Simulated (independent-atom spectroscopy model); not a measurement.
Calculated: specular X-ray reflectivity by Parratt recursion with Névot-Croce roughness and Henke factors; no beam divergence or background; θ is the grazing angle of incidence, not 2θ. Photon energy 10000 eV (λ = 1.2398 Å).

**Question.** A film of Sc lies on SiO₂ (density 2.2 g/cm³, roughness 0.75 nm). What thickness, density and surface roughness give this curve?

```
θ (°)  log₁₀ R
  0.1    -0.03
 0.15    -0.06
  0.2    -0.51
 0.25    -1.31
  0.3    -2.04
 0.35    -2.13
  0.4    -2.39
 0.45    -2.89
  0.5    -3.19
 0.55    -3.17
  0.6    -3.36
 0.65    -3.80
  0.7    -4.09
 0.75    -4.03
  0.8    -4.15
 0.85    -4.54
  0.9    -4.93
 0.95    -4.86
    1    -4.90
 1.05    -5.24
  1.1    -5.75
 1.15    -5.71
  1.2    -5.67
 1.25    -5.94
  1.3    -6.52
 1.35    -6.65
  1.4    -6.49
 1.45    -6.68
  1.5    -7.25
 1.55    -7.70
  1.6    -7.40
 1.65    -7.47
  1.7    -7.96
 1.75    -8.84
  1.8    -8.42
 1.85    -8.34
  1.9    -8.72
```

**Answer.** The curve was made with thickness 16.4 nm, density 2.82 g/cm³ and roughness 0.88 nm. In a fit the fringe spacing fixes the thickness, the fringe contrast, and the critical angle where the film's is the higher one, the density, and the decay at high angle the roughness. Three successive clear minima on this grid, from 1.35° to 1.75°, give λ/(2Δsin θ) ≈ 18 nm without a refraction correction.
